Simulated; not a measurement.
A decomposition energy, worked out: Te2Pd3

Method: DFT PBE, scalar-relativistic, plane waves, PAW. All cells share a 420 eV cutoff and Γ-centred k meshes spaced at most about 0.3 Å⁻¹ (about 0.25 or finer for metals, 2π included). No spin polarisation.

The zero of energy is the elements' standard structures at the same level; no fitted shifts are applied.

All energies are static (0 K, no zero-point motion). These runs have no spin–orbit coupling, which can matter for Te. The reference form of Te is held partly by dispersion forces, which this level lacks.

A trial structure of Te2Pd3 (reached from: random cell; relaxed: space group P6/mmm (No. 191), a = 5.167 Å, c = 6.236 Å) has a formation energy of 0.247 eV/atom. At its composition the lowest mixture among the elements and 7 reference phases computed alike (others may be missing) consists of these:

```json
{"phase": "TePd (P6_3/mmc)", "source": "Materials Project", "ΔE_f (eV/atom)": "-0.350"}
{"phase": "Te4Pd9 (P2_1/c)", "source": "Materials Project", "ΔE_f (eV/atom)": "-0.308"}
```

Task: Write the balanced decomposition and find its energy per atom, per formula unit and per mole of formula units.

Result: Balancing Te and Pd gives 5 Te2Pd3 → 6 TePd + Te4Pd9. The left side holds 25 atoms, and the products take 12/25 (TePd) and 13/25 (Te4Pd9) of them. The mixture therefore lies at 12/25 × (-0.350) + 13/25 × (-0.308) = -0.328 eV/atom. The reaction energy is -0.328 − (0.247) = -0.575 eV/atom. Times 5 atoms that is -2.875 eV per Te2Pd3, and times 96.485 it is -277 kJ per mole of Te2Pd3. Decomposition is downhill, so the trial structure is unstable against this mixture.
